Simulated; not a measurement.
Ti$_{2}$N (anti-rutile)

```yaml
crystal:
  lattice:
    - [4.86117, 0.00000, 0.00000]
    - [0.00000, 4.86117, 0.00000]
    - [0.00000, 0.00000, 2.97960]
  atoms:
    - { symbol: Ti, position: [0.79698, 0.20302, 0.50000] }
    - { symbol: Ti, position: [0.20302, 0.79698, 0.50000] }
    - { symbol: Ti, position: [0.29698, 0.29698, 0.00000] }
    - { symbol: Ti, position: [0.70302, 0.70302, 0.00000] }
    - { symbol: N, position: [0.50000, 0.50000, 0.50000] }
    - { symbol: N, position: [0.00000, 0.00000, 0.00000] }
```

The numbers are results of LDA (plane waves to 420 eV, PAW, scalar-relativistic), not measurements. DFPT wavenumbers on a 10×10×16 k mesh, in cm⁻¹ and rounded to 5; i marks imaginary ones, q is in fractions of the reciprocal vectors of the cell shown, and the three acoustic modes at Γ are left out. The PAW data are the program's earlier set. Ti2N is run without spin polarisation. Ti2N was relaxed with its symmetry unable to fall.

Problem. Does any mode at Γ, X = (0.5, 0.0, 0.0), M = (0.5, 0.5, 0.0), Z = (0.0, 0.0, 0.5) come out imaginary?

Solution. No imaginary mode at these points (lowest 80 cm⁻¹ at Γ); other wave vectors were not tested.

Problem. Predict the phonon wavenumbers at Γ, X = (0.5, 0.0, 0.0), M = (0.5, 0.5, 0.0), Z = (0.0, 0.0, 0.5).

Solution. 
```json
[
 {"q": "Γ", "wavenumbers (cm⁻¹)": "80, 250, 270 (×2), 280, 285 (×2), 320, 425, 565 (×2), 640, 645 (×2), 675"},
 {"q": "X = (0.5, 0.0, 0.0)", "wavenumbers (cm⁻¹)": "145 (×2), 175 (×2), 235 (×2), 275 (×2), 280 (×2), 335 (×2), 560 (×2), 650 (×2), 655 (×2)"},
 {"q": "M = (0.5, 0.5, 0.0)", "wavenumbers (cm⁻¹)": "165 (×2), 195 (×2), 225 (×2), 235 (×2), 260 (×2), 380 (×2), 570 (×2), 635 (×2), 660 (×2)"},
 {"q": "Z = (0.0, 0.0, 0.5)", "wavenumbers (cm⁻¹)": "205 (×2), 220 (×2), 255 (×2), 265 (×2), 310 (×2), 370 (×2), 580 (×2), 615 (×2), 640 (×2)"}
]
```
